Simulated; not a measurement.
A scan (energy against volume; even scaling of the relaxed cell, symmetry kept) gave these values. All values below come from r2SCAN (plane waves to 500 eV, PAW, scalar-relativistic).

The bulk modulus at fixed cell shape B₀ (third-order Birch-Murnaghan fit) comes out as 49.6 GPa. The pressure derivative B₀′ (fit) comes out as 4.0 and the equilibrium volume of the fit is 26.30 Å³/atom.

Q: Of these crystals, all scanned alike, which one is it?
A. MgSe (wurtzite)
B. ZnS (wurtzite)
C. Ni₂Ge (space group P6_3/mmc)

A: A, MgSe (wurtzite). The others have, for the bulk modulus at fixed cell shape: ZnS 78.2 GPa, Ni2Ge 198 GPa

All were relaxed with their symmetry unable to fall. Ni2Ge is run without spin polarisation. This structure of MgSe comes from the Materials Project and wasn't matched to a measured cell, so whether it has been observed is unchecked; the measured ambient cells at hand have space group No. 225. This structure of Ni2Ge comes from the Materials Project and wasn't matched to a measured cell, so whether it has been observed is unchecked. With the shape held, the modulus is that of even scaling; a crystal free to change shape is softer.

(A scan under strain: stresses follow from slopes of the energy per volume, elastic moduli from its curvatures.)
